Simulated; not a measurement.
## Is this MgSnO2 stable against decomposition?

The calculation used DFT PBE, scalar-relativistic, plane waves, PAW. All cells share a 420 eV cutoff and Γ-centred k meshes spaced at most about 0.3 Å⁻¹ (2π included). No spin polarisation.

Formation energies are uncorrected and refer to the elements' standard structures at the same level (O₂ as a molecule). The references include grey tin.

These are static total energies at zero pressure. No dispersion correction is applied, so the spacing and binding between layers, chains or molecules are poorly described (SnO P4/nmm).

The competitors are the elements and 15 reference phases of this chemical system (from databases or known types, among them Mg15Sn, Mg2Sn, Mg2SnO4, Mg3Sn, Mg9Sn5, MgO, MgO2, MgSn), relaxed at the same level; other known phases may be missing.

The candidate was reached from: a relaxed cell, shaken at random and relaxed again.

```
CELL_PARAMETERS angstrom
-1.93669 1.93669 4.70148
1.93669 -1.93669 4.70148
1.93669 1.93669 -4.70148
ATOMIC_POSITIONS crystal
Mg 0.57785 0.57785 0.00000
Sn 0.90062 0.90062 0.00000
O 0.01059 0.51059 0.50000
O 0.51059 0.01059 0.50000
```

The lowest competing mixture at this composition:

| phase | space group | source | share of atoms | ΔE_f (eV/atom) |
| --- | --- | --- | --- | --- |
| MgO | Fm-3m (No. 225) | Materials Project | 0.5000 | -2.685 |
| SnO | P4/nmm (No. 129) | COD | 0.5000 | -1.261 |

Question: What are the hull's energy here, the candidate's formation energy and its margin?

Answer: The hull lies at -1.973 eV/atom, the weighted sum of the last column. The candidate has -1.830 eV/atom, which is 143 meV/atom above it. The candidate matches no cell in the subsets of the Crystallography Open Database and the Materials Project at hand. It is metastable at best. Whether it is a true minimum wasn't tested by phonons.
